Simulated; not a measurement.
Data:

GaNi3:
```yaml
crystal:
  lattice:
    - [3.53905, 0.00000, 0.00000]
    - [0.00000, 3.53905, 0.00000]
    - [0.00000, 0.00000, 3.53905]
  atoms:
    - { symbol: Ga, position: [0.00000, 0.00000, 0.00000] }
    - { symbol: Ni, position: [0.50000, 0.00000, 0.50000] }
    - { symbol: Ni, position: [0.00000, 0.50000, 0.50000] }
    - { symbol: Ni, position: [0.50000, 0.50000, 0.00000] }
```
The run is spin-polarised, in the one order tried: ferromagnetic.

This is the r²SCAN-relaxed structure.

All from r²SCAN (plane waves, PAW), unless another level is named. Give the Bader charges.

Ga +0.46, Ni -0.15 e.

Space group Pm-3m (Cu3Au type). The first step of the workflow began from a Materials Project structure, measured or hypothetical; the Crystallography Open Database copy checked does not list it. With Ga and Ni taken as one species the cell has the higher symmetry Fm-3m, so it may be an ordered model of a mixed-site phase. Whether it is the stable phase at ambient conditions was not checked. The r²SCAN relaxation kept the symmetry of its start; its stability against distortions is not shown here. The final state is ferromagnetic, the only order run, not a proven ground state. Other orbital occupations within this spin state were not tried. For itinerant 3d metals, meta-GGAs of the SCAN family and hybrids are commonly reported to give too large moments.

Potentials: the later of the program's two PAW sets.
